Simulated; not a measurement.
A starting guess for SiO₂:

```yaml
crystal:
  lattice:
    - [4.95700, 0.00000, 0.00000]
    - [0.00000, 4.95700, 0.00000]
    - [0.00000, 0.00000, 6.89030]
  atoms:
    - { symbol: Si, position: [0.30470, 0.30470, 0.00000] }
    - { symbol: Si, position: [0.80470, 0.19530, 0.75000] }
    - { symbol: Si, position: [0.19530, 0.80470, 0.25000] }
    - { symbol: Si, position: [0.69530, 0.69530, 0.50000] }
    - { symbol: O, position: [0.23810, 0.11090, 0.18260] }
    - { symbol: O, position: [0.73810, 0.38910, 0.56740] }
    - { symbol: O, position: [0.26190, 0.61090, 0.06740] }
    - { symbol: O, position: [0.76190, 0.88910, 0.68260] }
    - { symbol: O, position: [0.88910, 0.76190, 0.31740] }
    - { symbol: O, position: [0.38910, 0.73810, 0.43260] }
    - { symbol: O, position: [0.61090, 0.26190, 0.93260] }
    - { symbol: O, position: [0.11090, 0.23810, 0.81740] }
```

**Question.** What pressure and largest force component does DFT-r²SCAN with PAW potentials find here?

**Answer.** 1.3 GPa and 0.34 eV/Å.

**Question.** Cell and atoms are relaxed under the start's symmetry. What changes?

**Answer.** The volume grows by 1.4 % and the energy changes by -1 meV/atom; space group P4_12_12. Structure at the end of this relaxation, on a 5×5×4 k-mesh:
```yaml
crystal:
  lattice:
    - [4.98032, 0.00000, 0.00000]
    - [0.00000, 4.98032, 0.00000]
    - [0.00000, 0.00000, 6.91810]
  atoms:
    - { symbol: Si, position: [0.30233, 0.30233, 0.00000] }
    - { symbol: Si, position: [0.80233, 0.19767, 0.75000] }
    - { symbol: Si, position: [0.19767, 0.80233, 0.25000] }
    - { symbol: Si, position: [0.69767, 0.69767, 0.50000] }
    - { symbol: O, position: [0.23822, 0.10904, 0.18132] }
    - { symbol: O, position: [0.73822, 0.39096, 0.56868] }
    - { symbol: O, position: [0.26178, 0.60904, 0.06868] }
    - { symbol: O, position: [0.76178, 0.89096, 0.68132] }
    - { symbol: O, position: [0.89096, 0.76178, 0.31868] }
    - { symbol: O, position: [0.39096, 0.73822, 0.43132] }
    - { symbol: O, position: [0.60904, 0.26178, 0.93132] }
    - { symbol: O, position: [0.10904, 0.23822, 0.81868] }
```

The structure is α-cristobalite. Its symmetry was imposed, so the run doesn't test whether a distortion would lower the energy.

Potentials: the later of the program's two PAW sets.
